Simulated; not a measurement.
**Sn₄F and its competing phases**

The calculation used an electronic-structure code, DFT PBE, scalar-relativistic, plane waves, PAW. Settings: cutoff 420 eV, Γ-centred meshes spaced at most about 0.3 Å⁻¹, and about 0.25 Å⁻¹ or finer for metals (2π included), Gaussian smearing. No spin polarisation.

Formation energies are uncorrected and refer to the elements' standard structures at the same level (F₂ as a molecule). The references include grey tin.

All energies are static (0 K, no zero-point motion).

The competitors are the elements and 4 reference phases of this chemical system (from databases or known types: Sn3F8, SnF2, SnF3, SnF4), relaxed at the same level; other known phases may be missing.

The candidate was reached from: random cell.

```cif
data_structure
_symmetry_space_group_name_H-M 'P4/mmm'
_symmetry_Int_Tables_number 123
_cell_length_a 5.0155
_cell_length_b 5.0155
_cell_length_c 6.7259
_cell_angle_alpha 90.000
_cell_angle_beta 90.000
_cell_angle_gamma 90.000
_cell_volume 169.19
loop_
_atom_site_label
_atom_site_type_symbol
_atom_site_symmetry_multiplicity
_atom_site_Wyckoff_symbol
_atom_site_fract_x
_atom_site_fract_y
_atom_site_fract_z
_atom_site_occupancy
Sn1 Sn 2 f 0.00000 0.50000 0.00000 1
Sn2 Sn 2 g 0.00000 0.00000 0.27303 1
F1 F 1 c 0.50000 0.50000 0.00000 1
```

Problem. Is it stable, and against what?

Solution. Not stable. Its formation energy is -0.409 eV/atom. The lowest competing mixture at this composition is this:

```
phase          space group   source  share of atoms  ΔE_f (eV/atom)
   Sn                    -  element          0.7000           0.000
 SnF2  P2_12_12_1 (No. 19)      COD          0.3000          -2.266
```

The mixture lies at -0.680 eV/atom, and the candidate lies 0.27 eV/atom above it. The candidate matches no cell in the subsets of the Crystallography Open Database and the Materials Project at hand. A phase this far over the hull is unlikely to be made.
